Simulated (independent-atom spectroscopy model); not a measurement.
# RbAlH₄: photoelectron survey

Material: RbAlH₄, density 1.885 g/cm³ (from a DFT-relaxed cell). Simulated survey. Each area is atoms × Dirac-Hartree-Slater cross section × dipole angular factor (unpolarised light) × TPP-2M mean free path, with flat transmission and tabulated elemental binding energies, so there are no chemical shifts. The TPP-2M gap parameter is set to 0, which shortens the paths if the solid is an insulator. Listed are full shells bound by more than 14 eV, with kinetic energy above 150 eV and area above 1 % of the strongest (a doublet is listed only if both partners pass the cuts on binding and kinetic energy, and then whole if its stronger partner passes 1 %); Auger lines and the 2s levels of N, O and F are left out, and shallow levels are bands in real solids.

Conditions: photon energy 1486.7 eV, 54.7° between source and analyser.

```tsv
binding energy (eV)	assignment	relative intensity
15.3	Rb 4p3/2	11.6
16.3	Rb 4p1/2	6.1
30.5	Rb 4s	7.1
72.6	Al 2p	14.6
112.0	Rb 3d5/2	66.7
113.0	Rb 3d3/2	45.8
117.8	Al 2s	20.2
239.1	Rb 3p3/2	100.0
248.7	Rb 3p1/2	51.4
326.7	Rb 3s	42.1
```

Question: How do the shares of the listed intensity compare with the atomic fractions?

Answer: Rb: 90.5 % of the intensity, 16.7 % of the atoms; Al: 9.5 % of the intensity, 16.7 % of the atoms. Subshell cross sections and mean free paths differ from peak to peak. No peak is listed for H (not excited, outside the range or under the cut).
